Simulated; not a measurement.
Is this SnBr4Cl stable against decomposition?

Method: DFT PBE, scalar-relativistic, plane waves, PAW. Settings: cutoff 420 eV, Γ-centred meshes spaced at most about 0.3 Å⁻¹, and about 0.25 Å⁻¹ or finer for metals (2π included), Gaussian smearing. No spin polarisation.

The zero of energy is the elements' standard structures at the same level (Cl₂ as a molecule); no fitted shifts are applied. The references include grey tin and crystalline Br.

Temperature and zero-point effects are left out. Weakly bound directions are ill-defined at this level, which has no dispersion term (SnBr4Cl P-6m2, SnBr4 P2_1/c, SnCl4 P2_1/c). In SnBr4Cl P-6m2 an odd number of electrons in the primitive cell allows no gap without spin; a larger cell or a magnetic state could open one. The reference form of Br is held partly by dispersion forces, which this level lacks.

The competitors are the elements and 7 reference phases of this chemical system (from databases or known types: Br2Cl3, BrCl, SnBr2, SnBr4, SnCl, SnCl2, SnCl4), relaxed at the same level; other known phases may be missing.

The candidate was reached from: SmAlCu4 type (P-6m2).

Space group P-6m2 (No. 187). a = 9.055 Å, b = 9.055 Å, c = 3.437 Å, α = 90.00°, β = 90.00°, γ = 120.00°
```
atom  site  symmetry       x       y       z
  Sn    1a      -6m2  0.0000  0.0000  0.0000
  Br    1c      -6m2  0.3333  0.6667  0.0000
  Br    3k       mm2  0.7299  0.8650  0.5000
  Cl    1e      -6m2  0.6667  0.3333  0.0000
```

**Question.** Into what would it decompose?

**Answer.** Its formation energy is -0.119 eV/atom. The lowest competing mixture at this composition is this:

| phase | space group | source | share of atoms | ΔE_f (eV/atom) |
| --- | --- | --- | --- | --- |
| Br | - | element | 0.1667 | 0.000 |
| SnBr4 | P2_1/c (No. 14) | Materials Project | 0.6250 | -0.688 |
| SnCl4 | P2_1/c (No. 14) | Materials Project | 0.2083 | -0.986 |

The mixture lies at -0.635 eV/atom, and the candidate lies 0.52 eV/atom above it. The candidate matches no cell in the subsets of the Crystallography Open Database and the Materials Project at hand. A phase this far over the hull is unlikely to be made.
